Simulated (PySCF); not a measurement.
Data sheet of CH6AlClO (SMILES CO.[AlH2][Cl]), the Lewis adduct of methanol and AlH2Cl, bound through oxygen to aluminium

**Molecular properties.** Dipole moment: 5.82 D (B3LYP/def2-TZVP, PySCF) [1]. Dipole moment: 5.69 D (PBE/def2-TZVP, PySCF) [1]. Highest occupied level: -7.36 eV (B3LYP/def2-TZVP, PySCF) [1]. Highest occupied level: -6.28 eV (PBE/def2-TZVP, PySCF) [1]. Mean static polarisability: 57.4 bohr³ (B3LYP/def2-TZVP, PySCF) [1]. Mean static polarisability: 59.7 bohr³ (PBE/def2-TZVP, PySCF) [1]. Orbital gap: 6.63 eV (B3LYP/def2-TZVP, PySCF) [1]. Orbital gap: 4.99 eV (PBE/def2-TZVP, PySCF) [1].

[1] gas phase, geometry PBE0-D3(BJ)/def2-SVP.

Each value carries the errors of the level beside it; levels differ from row to row.
